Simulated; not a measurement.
Fe4N:
```
CELL_PARAMETERS angstrom
      3.78686     0.00000     0.00000
      0.00000     3.78686     0.00000
      0.00000     0.00000     3.78686
ATOMIC_POSITIONS crystal
  Fe 0.00000 0.50000 0.50000
  Fe 0.50000 0.00000 0.50000
  Fe 0.50000 0.50000 0.00000
  Fe 0.00000 0.00000 0.00000
  N  0.50000 0.50000 0.50000
```
The run started spin-polarised and ended ferromagnetic.

Relaxed with PBE. Special points in fractions of this cell's reciprocal vectors: Γ (0.000, 0.000, 0.000); X (0.000, 0.500, 0.000); M (0.500, 0.500, 0.000); R (0.500, 0.500, 0.500).

Problem. List the band energies nearest the Fermi level at these points for plane-wave PAW PBE.

Solution. In eV from the Fermi level; about four levels below and three above (degenerate sets whole), none deeper than 8.9 eV; points with the same levels are listed once.

```json
[
 {"k": "Γ ↑", "below": "-0.92 -0.81 -0.81 -0.81", "above": "2.10 4.56 4.56 4.56"},
 {"k": "X ↑", "below": "-1.00 -0.81 -0.81 -0.81", "above": "2.22 3.29 6.27 6.27"},
 {"k": "M ↑", "below": "-0.80 -0.25 -0.25 -0.03", "above": "0.41 4.69 4.69"},
 {"k": "R ↑", "below": "-1.00 -1.00 -0.76 -0.76 -0.76", "above": "1.65 1.65 1.65"},
 {"k": "Γ ↓", "below": "-2.64 -2.64 -2.64 -0.44 -0.44 -0.44", "above": "0.21 0.21 1.63 1.63"},
 {"k": "X ↓", "below": "-1.64 -1.64 -1.33 -0.16", "above": "0.08 0.08 0.15"},
 {"k": "M ↓", "below": "-1.30 -0.71 -0.53 -0.53", "above": "0.38 0.62 0.74"},
 {"k": "R ↓", "below": "-0.48 -0.48 -0.48 -0.17 -0.17", "above": "1.34 1.34 1.34"}
]
```

Space group Pm-3m. The first step of the workflow began from a Materials Project structure, measured or hypothetical; the Crystallography Open Database copy checked does not list it. COD files the formula under space group No. 215; this cell is the usual antiperovskite structure of γ′-Fe4N. Its standing as an ambient phase is unchecked. Symmetry was held in the PBE relaxation; its stability against distortions is not shown here. The final state is ferromagnetic, chosen from 5 collinear starts compared on coarse meshes (ties went to the first, and starts can fall back to one state), not a proven ground state. No Hubbard U is applied.

Potentials: the later of the program's two PAW sets.
